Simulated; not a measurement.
ZnS:
```xyz
12
Lattice="1.9045 1.0996 18.6906 -1.9045 1.0996 18.6906 0.0000 -2.1991 18.6906" Properties=species:S:1:pos:R:3 pbc="T T T"
Zn     0.0000     0.0000    31.1531
Zn     0.0000     0.0000     9.3458
Zn     0.0000     0.0000    21.8130
Zn     0.0000     0.0000    15.5796
Zn     0.0000     0.0000     0.0051
Zn     0.0000     0.0000    43.6150
S      0.0000     0.0000    33.4907
S      0.0000     0.0000     2.3427
S      0.0000     0.0000    24.1460
S      0.0000     0.0000    11.6792
S      0.0000     0.0000    17.9124
S      0.0000     0.0000    45.9487
```

Relaxed with r²SCAN. Special points in fractions of this cell's reciprocal vectors: Γ (0.000, 0.000, 0.000); T (0.500, 0.500, 0.500); H2 (0.831, 0.169, 0.500); H0 (0.500, -0.169, 0.169); L (0.500, 0.000, 0.000); S0 (0.334, -0.334, 0.000); S2 (0.666, 0.000, 0.334); F (0.500, 0.000, 0.500).

Task: List the band energies nearest the valence-band maximum at these points for DFT-r²SCAN with PAW potentials.

Result: In eV from the valence-band maximum; about four levels below and three above (degenerate sets whole), none deeper than 8.9 eV; points with the same levels are listed once.

| k | below | above |
|---|---|---|
| Γ | -0.25 -0.25 -0.25 -0.25 -0.03 0.00 0.00 | 2.73 3.74 3.79 |
| T | -0.07 -0.07 -0.07 -0.07 | 3.16 3.20 3.76 |
| H2 | -1.77 -1.76 -1.65 -1.49 | 4.80 4.91 5.15 |
| L | -1.38 -1.23 -1.02 -1.01 | 3.89 3.97 4.09 |
| S0 | -1.81 -1.70 -1.68 -1.49 | 4.79 4.95 5.03 |
| F | -1.30 -1.30 -1.07 -0.91 | 3.72 3.77 4.15 |

Space group R3m. The first step of the workflow began from a Materials Project structure, measured or hypothetical; the Crystallography Open Database files this formula in space group No. 160, but the cells were not matched. It is not the phase usual at ambient conditions (space group No. 186, 216). The r²SCAN relaxation kept the symmetry of its start; whether a distortion lowers the energy is not shown.

Potentials: the later of the program's two PAW sets.
